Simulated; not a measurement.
Values for one crystal, relaxed and computed with DFT-r²SCAN with PAW potentials; other levels are named.

| Property | Result |
|---|---|
| Volume per atom | 17.08 Å³ |
| Electronic character | metallic (no gap) |
| Formation energy from the elements (no fitted shifts) | -1.02 eV/atom |
| Density of states at the Fermi level | 0.82 states/eV per atom (mean over ±0.08 eV) |

**Question.** Which compound is it?
A. LaGaSi, I4_1md (La on 4a, Ga on 4a, Si on 4a)
B. YbSi2Pt2, I4/mmm (Pt on 4d, Si on 4e, Yb on 2a)
C. LaSi2Au2, I4/mmm (La on 2a, Si on 4e, Au on 4d)
D. LaSiRu, P4/nmm (La on 2c, Si on 2c, Ru on 2a)

**Answer.** B, YbSi2Pt2, I4/mmm (Pt on 4d, Si on 4e, Yb on 2a)

The workflow started from an entry of the Crystallography Open Database (COD). Whether it is the stable phase at ambient conditions was not checked. The r²SCAN relaxation kept the symmetry of its start; its stability against distortions is not shown here. The workflow began spin-polarised and lost its moments. The 4f shell is in the valence. No Hubbard U is applied. The references are the lowest solids computed at this level, not always the standard phases. Scalar-relativistic: spin–orbit coupling is off unless named, which matters more the heavier the elements.

Potentials: the later of the program's two PAW sets.
